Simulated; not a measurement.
According to LDA in a plane-wave PAW code, TaS$_{2}$ in the hexagonal phase (P6_3/mmc; Ta on 2d, S on 4e) relaxes to a = 3.271 Å, c = 12.957 Å. Ta has 6 nearest neighbours from 2.44 Å (trigonal prismatic); S has 3 nearest neighbours from 2.44 Å (trigonal pyramidal). Its formation energy from the elements is -1.13 eV/atom, with no fitted shifts.

Electronic character: metallic (no gap). Gap from LDA with spin–orbit coupling: none (metallic).

Bader charges are Ta +1.64, S -0.82 e.

The workflow started from a Materials Project entry (that database holds measured and hypothetical structures alike); the Crystallography Open Database files this formula in space group No. 194, but the cells were not matched. It is not the phase usual at ambient conditions (space group No. 164). Symmetry was held in the LDA relaxation; whether a distortion lowers the energy is not shown. No spin polarisation was allowed. A crystal of weakly bound layers computed without a dispersion correction: the cell and the soft elastic constants depend strongly on that. The references are the lowest solids computed at this level, not always the standard phases. Spin–orbit coupling is left out wherever it is not named.

Potentials: the later of the program's two PAW sets.
